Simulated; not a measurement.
In the unnamed program at the r²SCAN level (PAW), CoPtO₂ in the trigonal phase (R-3m; Pt on 3a, Co on 3b, O on 6c) relaxes to a = 2.821 Å, c = 17.803 Å. Pt has 2 nearest neighbours from 2.00 Å (linear); Co has 6 nearest neighbours from 1.89 Å (octahedral); O has 4 nearest neighbours from 1.89 Å (tetrahedral). Against the elements it lies at -1.06 eV/atom, with no fitted shifts.

Electronic character: metallic (no gap).

Bader charges are Pt +0.49, Co +1.47, O -0.98 e.

The r²SCAN relaxation kept the symmetry of its start. The workflow began spin-polarised and lost its moments. No Hubbard U is applied. The compound may be a true metal, but semilocal functionals without U, or a wrong spin order, can also close a gap. The references are the lowest solids computed at this level, not always the standard phases (solids in place of the gases). Scalar-relativistic: spin–orbit coupling is off unless named, which matters more the heavier the elements.

Potentials: the later of the program's two PAW sets.
